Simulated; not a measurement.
A relaxed cell of P (Pm-3m (No. 221)), relaxed on a k-mesh at least as fine as the one used below. Computed with PBE (plane waves to 420 eV, PAW, scalar-relativistic). Γ-centred k-mesh 13×13×13 on the run's cell (coarser than for final values), Fermi–Dirac smearing 0.05 eV.

```
P
1.0
    4.89838     0.00000     0.00000
    2.44919     2.44919     0.00000
    2.44919     0.00000     2.44919
P
2
Cartesian
  0.00000   0.00000   0.00000
  2.44919   0.00000   0.00000
```

The atoms are displaced along an unstable phonon of this cell by (Å):

```tsv
atom	ux	uy	uz
P1	0.000	0.000	-0.150
P2	0.000	0.000	0.150
```

Question: What forces (eV/Å) and pressure result?

Answer: 
```csv
atom,Fx,Fy,Fz
P1,0.00,0.00,1.06
P2,0.00,0.00,-1.06
```

Pressure +7.2 GPa.

The undisplaced cell is probably no minimum: from this displacement the run went on to I4/mmm (No. 139), 0.02 eV/atom below it.

No spin polarisation in the result. The relaxed primitive cell holds an odd number of electrons. A magnetic state may lie lower.

The relaxed structure has the type that P is known to take under pressure; here it was relaxed at zero pressure, from a generated start.
